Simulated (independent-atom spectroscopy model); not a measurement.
Angle-resolved photoemission from 5.4 nm Be on Al₂O₃

Model calculation of the angle-resolved photoelectron peak ratio of a uniform film on a substrate, with effective attenuation lengths from TPP-2M inelastic mean free paths (nominal band gaps) corrected for elastic scattering by the single-scattering albedo, Dirac-Hartree-Slater cross sections, magic-angle geometry in the dipole approximation. Angles are from the surface normal. Film Be (1.85 g/cm³) on Al₂O₃ (3.95 g/cm³), photon energy 1253.6 eV, peaks Be 1s (film) and O 1s (substrate).

Attenuation lengths: 2.63 nm for the film peak in the film, 1.80 nm for the substrate peak in the film and 1.62 nm in the substrate.

The ratio is R = R∞·[1 − exp(−d/(L_f cos θ))]/exp(−d/(L_s cos θ)), with L_f and L_s the first two lengths and R∞ = 0.2009 the ratio of the bulk signals, which holds the third.

| emission angle (°) | film/substrate ratio |
| --- | --- |
| 0 | 3.50 |
| 10 | 3.68 |
| 20 | 4.32 |
| 30 | 5.78 |
| 40 | 9.32 |
| 45 | 13.1 |
| 50 | 20.3 |
| 55 | 36.1 |
